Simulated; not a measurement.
**Calculated with an electronic-structure code: Rb2HfI6, settings compared**

input.yaml:

```yaml
crystal:
  lattice:
    - [0.0, 5.713037, 5.713037]
    - [5.713037, 0.0, 5.713037]
    - [5.713037, 5.713037, 0.0]
  atoms:
    - { symbol: I, position: [0.7563, 0.2437, 0.2437] }
    - { symbol: I, position: [0.2437, 0.7563, 0.2437] }
    - { symbol: I, position: [0.2437, 0.7563, 0.7563] }
    - { symbol: I, position: [0.7563, 0.2437, 0.7563] }
    - { symbol: I, position: [0.2437, 0.2437, 0.7563] }
    - { symbol: I, position: [0.7563, 0.7563, 0.2437] }
    - { symbol: Hf, position: [0.0, 0.0, 0.0] }
    - { symbol: Rb, position: [0.25, 0.25, 0.25] }
    - { symbol: Rb, position: [0.75, 0.75, 0.75] }
  symmetry: { tolerance: 0.0003 }
kpoints:
  mp_grid: { grid: [3, 3, 3], shift: [0, 0, 0] }
magnetization:
  spin_polarized: false
scf:
  occupations: { method: fermi_dirac }
hamiltonian:
  pseudopotentials: { kind: paw }
  xc: r2scan
basis:
  ecutwfc: 500
output:
  forces: true
  stress: true
  eigenvalues: true
  write_density: true
  write_potential: true
  elf: true
  volumetric_format: npy
```

Run with:

```bash
dft run input.yaml --threads 1 --pin off --max-ram 2560MiB --backend cpu --events-out ev --progress --plain --runs-dir out
```

Origin of the cell: a known structure type with other elements, at an estimated volume, so it need not be a known compound.

The smearing width isn't typed, so it takes its default of 0.1 eV.

Output of this run (shortened):

```
Pseudopotentials: kind: paw
Pseudopotential: I, paw, valence charge 17, recommended cutoff 500 eV (meta_gga), I.paw
Pseudopotential: Hf, paw, valence charge 26, recommended cutoff 500 eV (meta_gga), Hf.paw
Pseudopotential: Rb, paw, valence charge 9, recommended cutoff 500 eV (meta_gga), Rb.paw
Functional definition: r2SCAN
  exchange = r2scan_x(k0 = k0, k1 = k1, a1 = a1)
  correlation = r2scan_c
Crystal: 9 atoms, lattice volume = 372.933 Å³
Basis set: ecut = 500 eV, 9409 PW (Γ), exchange–correlation on 240×240×240 points (64 copies of the dense FFT grid, shifted against one another)
Bands: 88, of which v1, the nominal top of the filled ones, is band 73 counted from 1 (72 counted from 0)
Symmetry: 48 space group operations
[… 11 lines left out …]
Initial density: superposition of atomic densities (neutral atoms: chi_scale 0, normalization atom), corrected by the library's trained network
Functional: x = r2scan, c = r2scan; τ floored in thin density (d = 2e-4 eV/Å³)
SCF iter   1: F=—  HF=-67469.579140 eV  Δρ=3.26e-3  dr2=5.86e-2  dr2_τ=4.67e-2  defer=6
SCF iter   2: F=—  HF=-67469.616013 eV  Δρ=1.53e-3  dr2=5.57e-3  dr2_τ=1.28e-3  defer=24
SCF iter   3: F=—  HF=-67469.617773 eV  Δρ=8.54e-4  dr2=1.57e-3  dr2_τ=1.74e-4  defer=24
SCF iter   4: F=—  HF=-67469.618685 eV  Δρ=2.52e-4  dr2=3.63e-4  dr2_τ=3.92e-5  defer=24
SCF iter   5: F=—  HF=-67469.618676 eV  Δρ=8.22e-5  dr2=2.65e-5  dr2_τ=1.99e-6  defer=24
SCF iter   6: F=—  HF=-67469.618381 eV  Δρ=2.50e-5  dr2=1.79e-6  dr2_τ=1.60e-7  defer=24
SCF iter   7: F=-67469.618383 eV  HF=-67469.618383 eV  Δρ=4.68e-6  dr2=8.12e-8  dr2_τ=9.74e-9
SCF 1 converged in 7 iterations: F = -67469.618383 eV  dr2 = 8.12e-8
SCF converged after 7 iterations
Free energy (F): -67469.618383 eV
Harris-Foulkes:  -67469.618383 eV  (|F-HF|=4.84e-8)
Internal energy: -67469.618371 eV  (E = F + TS)
E sigma→0 (E₀):  -67469.618377 eV
Entropy (-TS):   -0.000012 eV (-0.001 meV/atom)
Fermi energy:    6.069084 eV
--- Per-component energies (eV) ---
  E_band       = -2903.696107
  E_kinetic    = 1941.041648
  E_local      = -23811.006094  (includes V_loc(G=0)·N_el)
  E_nonlocal   = -1446.722538
  E_hartree    = 11493.168483
  E_xc         = -1259.245003
  E_vxc        = -1434.262416  (∫ρ·V_xc dr)
  E_paw        = -41254.435576  (= ΣΔE_a)
  E_vpaw       = -1219.116561  (= ΣTr[D̂ρ^β])
  E_aug_tail   = -0.000169  (compensation charges beyond the density's cutoff)
  E_vtau       = 80.039772  (kinetic-family band-sum trace: ∫τ·v_τ [+ j·A + Jᵃ·Aᵃ] dr)
  E_ewald      = -13132.885107
  E_core_change = 0.465985  (= ΣΔE_core)
  E_smearing   = -0.000012  (= −TS)
  Σ components = -67469.618383   (vs F -67469.618383, Δ=0.00e0)
--- Forces (eV/Å), atoms counted from 1 ---
  atom   1  I      0.581095     0.000000    -0.000000
[… 3 lines left out …]
  atom   5  I      0.000000    -0.000000     0.581095
  atom   6  I      0.000000    -0.000000    -0.581095
  atom   7  Hf    -0.000000     0.000000    -0.000000
  atom   8  Rb    -0.000000    -0.000000    -0.000000
  atom   9  Rb    -0.000000     0.000000     0.000000
  max |Σ_I F_I| component: 2.22e-16 eV/Å
--- Stress (GPa, compression-positive) ---
        1.907232       0.000000       0.000000
       -0.000000       1.907232       0.000000
       -0.000000      -0.000000       1.907232
  P = ⅓ Tr σ = 1.9072 GPa (19.072 kbar)
```

The same input was run again with these changes:

1. `magnetization` { spin_polarized: false } → { spin_polarized: true } (starts: random); typed moments: I1 -4, I2 4, I3 -1, I4 4, I5 -4, I6 -2, Hf7 -2, Rb8 0.5, Rb9 -0.5
2. `scf.occupations.width` default → 0.3; `hamiltonian.hubbard` default → { sites: [{ species: Hf, l: d, u_eff: 5.0 }], double_counting: fll }
3. `scf.occupations.width` default → 0.05; `scf.mixing.preconditioner` default → ldos
4. `kpoints.mp_grid.shift` [0, 0, 0] → [0.5, 0.5, 0.5]

```csv
run,end,SCF iterations,P (GPa),max force component (eV/Å),gap on mesh (eV),moment (μB),ΔE(σ→0) (meV/atom)
base,converged,7,1.91,0.581,2.43,–,0
1,cut by time,20,–,–,–,–,–
2,converged,13,2.89,0.953,3.32,–,–
3,converged,8,1.91,0.581,2.43,–,0.00
4,converged,7,1.89,0.584,2.59,–,-1.00
```

Energies are compared only where functional, datasets, charge and starting cell are the same.

Not properties of the system: run 2 (too coarse or loose: `scf.occupations.width` = 0.3).

Caveats of the base run: no spin-orbit coupling, though heavy elements are present.

Run 2: wide smearing.
Run 4: the k mesh keeps only part of the crystal's symmetry.

The base run ran for 15 s on 1 thread of Intel(R) Xeon(R) 6975P-C (Granite Rapids) (shared host), peak memory 1.6 GiB, from the program's own first density.
